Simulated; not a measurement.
YbBPd3 (cubic perovskite, Pm-3m), DFT-r²SCAN with PAW potentials, all energies at zero smearing, with the estimated change up to a 700 eV cutoff added, with one set of potentials and settings (totals compare only within such a set). Cell of 5 atoms (3 Pd, 1 Yb, 1 B): -34922.652 eV.

```json
[
 {"element": "Pd", "reference phase": "Fm-3m, 1 atoms in the cell", "E (eV/atom)": "-6985.7456"},
 {"element": "Yb", "reference phase": "Fm-3m, 1 atoms in the cell", "E (eV/atom)": "-13805.8374"},
 {"element": "B", "reference phase": "R-3m, 12 atoms in the cell", "E (eV/atom)": "-156.5544"}
]
```

Formation energy per atom, worked out: (-34922.652 − 3×(-6985.7456) − 1×(-13805.8374) − 1×(-156.5544))/5 = -0.605 eV/atom (-58 kJ per mol of atoms), at 0 K, without zero-point energy or fitted corrections.

The workflow started from an entry of the Crystallography Open Database (COD). Its standing as an ambient phase is unchecked. The r²SCAN relaxation kept the symmetry of its start; its stability against distortions is not shown here. The final state is ferromagnetic, the only order run, not a proven ground state. Caveat: open 4f shells can settle in a state that is not the lowest. Other orbital occupations within this spin state were not tried. No Hubbard U is applied. The references are the lowest solids computed at this level, not always the standard phases. Spin–orbit coupling is left out wherever it is not named.

Potentials: the later of the program's two PAW sets.
